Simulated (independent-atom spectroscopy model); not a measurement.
**X-ray fluorescence of LiPd₃**

Material: LiPd₃, density 9.49 g/cm³ (from a DFT-relaxed cell). Calculated with the Sherman equation for a thick sample under monochromatic light: primary fluorescence only, ideal detector. Only a fixed set of main lines is modelled (Kα, Kβ; from Sc Lℓ, Lη, Lα, Lβ1-4,6,15, Lγ1-3; from Gd Mα and Mβ, which are rough), and Siegbahn partners within 80 eV are merged at their weighted mean. Lines under 1 keV or 0.3 % are left out.

Conditions: 22.163 keV photons, incidence 45°, take-off 45° from the surface.

```tsv
energy (keV)	assignment	relative intensity	depth (μm)
2.503	Pd Lℓ	2.8	1.0
2.660	Pd Lη	0.90	1.2
2.838	Pd Lα1,2	100.0	1.4
2.990	Pd Lβ1	39.9	1.6
3.062	Pd Lβ3,4	26.4	1.6
3.087	Pd Lβ6	0.85	1.7
3.172	Pd Lβ2,15	10.6	1.8
3.329	Pd Lγ1	1.3	0.62
3.553	Pd Lγ2,3	1.5	0.53
```

The depth is the 1/e sampling depth of each line in this geometry.

No peak is listed for Li: its lines are not excited, lie outside the range or fall under the cut.
